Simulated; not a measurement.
NbN in space group P-6m2 (No. 187; Nb on 1f, N on 1c) at seven volumes, plane-wave PAW PBEsol, shape and atoms relaxed at each. One row is withheld.

```tsv
V (Å³/atom)	P (GPa)
9.696	?
10.016	23.74
10.335	10.93
10.655	0.00
10.975	-9.33
11.294	-17.29
11.614	-24.06
```

Q: Fit the shown pressures and predict the withheld one.

A: P = (3/2)B₀(x^(7/2) − x^(5/2))[1 + (3/4)(B′ − 4)(x − 1)] with x = (V₀/V)^(2/3). Least squares on the six rows gives V₀ = 10.655 Å³/atom, B₀ = 336 GPa, B′ = 4.31. At V = 9.696, x = 1.0649 and P = 38.85 GPa. The run itself gave 38.72 GPa.

The first step of the workflow began from a Materials Project structure, measured or hypothetical; the Crystallography Open Database files this formula in space group No. 187, but the cells were not matched. It is not the phase usual at ambient conditions (space group No. 225). The cell was relaxed with PBEsol under the symmetry of its start; whether a distortion lowers the energy is not shown. No spin polarisation was allowed.

Potentials: the later of the program's two PAW sets.
